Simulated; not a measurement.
The end point of a relaxation of CdTe. Space group Fm-3m (No. 225), rock salt type. Method: r2SCAN (plane waves to 500 eV, PAW, scalar-relativistic).

```xyz
2
Lattice="0.0000 3.0420 3.0420 3.0420 0.0000 3.0420 3.0420 3.0420 0.0000" Properties=species:S:1:pos:R:3 pbc="T T T"
Cd     3.0420     3.0420     3.0420
Te     0.0000     0.0000     0.0000
```

For CdTe, the volume per atom is 28.15 Å³ and the density comes out as 7.08 g/cm³. The band gap is no gap (metallic), the density of states at the Fermi level comes out as about 0.37 states/eV/atom (0.05 eV Fermi–Dirac broadening, 13×13×13 k-mesh) and the shortest distances is Cd–Te 3.04 Å. The k-mesh is 13×13×13.

Band energies at high-symmetry points (eV from the Fermi level; labels of this space group; no spin-orbit coupling), from −5 eV up to 4.1 eV:

```json
[
 {"point": "Γ", "energies": "-0.50 -0.50 -0.50 0.98"},
 {"point": "X", "energies": "-4.23 -2.15 -2.15 -0.96"},
 {"point": "U", "energies": "-3.89 -3.73 -1.51 1.03"},
 {"point": "K", "energies": "-3.89 -3.73 -1.51 1.03"},
 {"point": "L", "energies": "-0.05 -0.05 3.23"},
 {"point": "W", "energies": "-3.38 -3.32 -3.32 2.65"}
]
```

No spin polarisation in the result.

The run could not lose the symmetry of its start.

The first start was generated by placing the elements on the sites of a structure type. A measured structure of CdTe has the same space group, Fm-3m (No. 225); the sites were not compared with it. Rock salt is a high-pressure form of CdTe, relaxed here at zero pressure; the stable form at ambient pressure is zinc blende (space group No. 216), a semiconductor.
